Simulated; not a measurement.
The relaxed structure here is a generated cell of NbP: the first start was made by placing the elements on the sites of a structure type, and the end was not matched to a known phase here, so it may be hypothetical.

The end point of a relaxation of NbP. Level of theory: r2SCAN (plane waves to 500 eV, PAW, scalar-relativistic).

```cif
data_Nb3P3
_chemical_formula_sum 'Nb3 P3'
_space_group_name_H-M_alt 'P 1'
_space_group_IT_number 1
_cell_length_a 5.58400
_cell_length_b 5.58400
_cell_length_c 3.99841
_cell_angle_alpha 90.000
_cell_angle_beta 90.000
_cell_angle_gamma 120.000
loop_
_space_group_symop_operation_xyz
  'x, y, z'
loop_
_atom_site_label
_atom_site_type_symbol
_atom_site_fract_x
_atom_site_fract_y
_atom_site_fract_z
_atom_site_occupancy
Nb1 Nb 0.50000 0.00000 0.00000 1
Nb2 Nb 0.50000 0.50000 0.00000 1
Nb3 Nb 0.00000 0.50000 0.00000 1
P1 P 0.00000 0.00000 0.00000 1
P2 P 0.33333 0.66667 0.50000 1
P3 P 0.66667 0.33333 0.50000 1
```

Task: Find the space group and the Wyckoff positions (tolerance 0.01 Å).

Result: Space group P6/mmm (No. 191); a = b = 5.5840 Å, c = 3.9984 Å, α = β = 90.00°, γ = 120.00°

```json
[
 {"atom": "Nb", "site": "3f", "symmetry": "mmm", "x": "0.0000", "y": "0.5000", "z": "0.0000"},
 {"atom": "P", "site": "1a", "symmetry": "6/mmm", "x": "0.0000", "y": "0.0000", "z": "0.0000"},
 {"atom": "P", "site": "2d", "symmetry": "-6m2", "x": "0.3333", "y": "0.6667", "z": "0.5000"}
]
```

This is the AFLOW prototype AB_hP6_191_f_ad (B35, as in CoSn).

Task: Give the shortest distances between elements (the closest pairs, up to four, under 3.6 Å).

Result: Nb–P 2.57 Å; Nb–Nb 2.79 Å; P–P 3.22 Å.

The volume per atom is 18.00 Å³. The band gap comes out as no gap (metallic) and the density of states at the Fermi level is about 0.57 states/eV/atom (0.05 eV Fermi–Dirac broadening, 10×10×12 k-mesh).

No spin polarisation in the result.

The run could not lower the symmetry of its start; a shaken copy of this end point relaxes with r2SCAN to Cccm (No. 66), 0.02 eV/atom lower.
